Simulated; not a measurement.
MoRu3:
```
CELL_PARAMETERS angstrom
      3.80911     0.00000     0.00000
      0.00000     3.80911     0.00000
      0.00000     0.00000     3.80911
ATOMIC_POSITIONS crystal
  Ru 0.00000 0.50000 0.50000
  Ru 0.50000 0.50000 0.00000
  Ru 0.50000 0.00000 0.50000
  Mo 0.00000 0.00000 0.00000
```

Relaxed with PBEsol. Special points in fractions of this cell's reciprocal vectors: Γ (0.000, 0.000, 0.000); X (0.000, 0.500, 0.000); M (0.500, 0.500, 0.000); R (0.500, 0.500, 0.500).

Question: List the band energies nearest the Fermi level at these points for plane-wave PAW PBEsol with spin–orbit coupling.

Answer: In eV from the Fermi level; about four levels below and three above (degenerate sets whole), none deeper than 8.9 eV; points with the same levels are listed once.

| k | below | above |
|---|---|---|
| Γ | -2.26 -2.26 -2.26 -2.26 -2.07 -2.07 | 0.31 0.31 0.31 0.31 |
| X | -0.49 -0.49 -0.43 -0.43 | 0.23 0.23 0.35 0.35 |
| M | -0.20 -0.20 -0.11 -0.11 | 0.28 0.28 0.83 0.83 0.84 0.84 |
| R | -2.03 -2.03 -2.03 -2.03 | 1.00 1.00 1.29 1.29 1.30 1.30 1.30 1.30 |

Space group Pm-3m (Cu3Au type). A made-up cell: these elements were put on the sites of a structure type; neither database checked (COD, Materials Project) lists it. Its standing as an ambient phase is unchecked. Symmetry was held in the PBEsol relaxation; its stability against distortions is not shown here. The run is not spin-polarised.

Potentials: the earlier of the program's two PAW sets. The files were generated under PBE; for other functionals the program regenerates the frozen cores, and for LDA and PBEsol the local potential too.
